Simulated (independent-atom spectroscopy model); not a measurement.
Calculated thin-foil intensities (RBEB ionisation, xraylib yields and rates) for an ideal detector. Only a fixed set of main lines is modelled (Kα, Kβ; from Sc Lℓ, Lη, Lα, Lβ1-4,6,15, Lγ1-3; from Gd Mα and Mβ, which are rough), and Siegbahn partners within 80 eV are merged at their weighted mean. Lines under 0.5 % are left out. Conditions: 300 keV beam, spectrum up to 20 keV.

Q: Which composition gives this spectrum?

| energy (keV) | relative intensity |
| --- | --- |
| 0.615 | 2.6 |
| 0.628 | 0.70 |
| 0.705 | 24.5 |
| 0.718 | 7.0 |
| 0.792 | 1.4 |
| 1.239 | 30.2 |
| 1.272 | 11.7 |
| 1.740 | 100.0 |
| 1.836 | 2.8 |
| 5.546 | 2.1 |
| 6.269 | 49.8 |
| 6.284 | 0.60 |
| 6.400 | 35.1 |
| 6.940 | 4.3 |
| 6.977 | 22.2 |
| 7.058 | 4.7 |
| 7.097 | 6.1 |
| 7.367 | 8.4 |
| 8.105 | 3.9 |
| 8.413 | 2.5 |

In this model the signal per atom, relative to the largest, is 1.00 for the peak at 6.400, 0.947 for the peak at 6.269, 0.814 for the peak at 1.740.

A. Tb₃Fe₂Si₇
B. TbFe₁₀Si₂
C. Tb₃Fe₂Si₃
D. TbFeSi₂

A: A. Assignments: 0.615 Fe Lℓ, 0.628 Fe Lη, 0.705 Fe Lα1,2, 0.718 Fe Lβ1, 0.792 Fe Lβ3,4, 1.239 Tb Mα1,2, 1.272 Tb Mβ, 1.740 Si Kα1,2, 1.836 Si Kβ1,3, 5.546 Tb Lℓ, 6.269 Tb Lα1,2, 6.284 Tb Lη, 6.400 Fe Kα1,2, 6.940 Tb Lβ4, 6.977 Tb Lβ1, 7.058 Fe Kβ1,3, 7.097 Tb Lβ3, 7.367 Tb Lβ2,15, 8.105 Tb Lγ1, 8.413 Tb Lγ2,3. Intensity over signal per atom gives Fe 35.1/1.00 ≈ 35, Tb 49.8/0.947 ≈ 53, Si 100.0/0.814 ≈ 120, in the ratio 2 : 3 : 7.
